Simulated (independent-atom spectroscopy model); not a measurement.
HoMoBrO₄: calculated X-ray and electron spectroscopy data

Density 5.338 g/cm³ (from a DFT-relaxed cell); formula mass 405 g/mol; mass fractions Ho 40.7 %, Mo 23.7 %, Br 19.7 %, O 15.8 %.

**Microprobe k-ratios.** k-ratios are calculated against notional pure-element standards by Monte Carlo with 8000 tracks; absorption is included, secondary fluorescence is not, and H to Be give no line. Absorption of lines under 1 keV comes from tables that are poor there, so their k-ratios are uncertain by tens of per cent; lines near an edge of the matrix are ill-defined too.

Beam 25 keV at normal incidence, take-off angle 52.5°.

```
 line  mass share (%)  k-ratio  k / mass fraction  escaping fraction  mean depth (nm)
Ho Lα            40.7    0.367               0.90               0.93              650
Mo Lα            23.7    0.147               0.62               0.46              770
Br Lα            19.7   0.0923               0.47               0.29              800
 O Kα            15.8   0.0372               0.24               0.09              840
```

**Electron backscattering and penetration.** Monte Carlo simulation with 6000 electron tracks, free-atom Dirac elastic cross sections and the Joy-Luo stopping power; no straggling, secondaries or channelling.

Beam tilt 30° from the normal.

| beam (keV) | backscatter coefficient | mean exit energy / beam energy | depth holding 99 % of tracks (nm) | median deposition depth (nm) | radius holding 90 % of exits (nm) |
| --- | --- | --- | --- | --- | --- |
| 3 | 0.37 | 0.71 | 91 | 26 | 47 |
| 20 | 0.40 | 0.74 | 1700 | 510 | 990 |
| 25 | 0.40 | 0.74 | 2500 | 720 | 1400 |

Cost: of two timed runs behind this (inputs of 28 atoms), the shorter took 1.3 s of wall time and the longer 1.7 s, on one thread of Intel Xeon at 2.6 GHz (Ice Lake). The hosts were shared with other jobs.
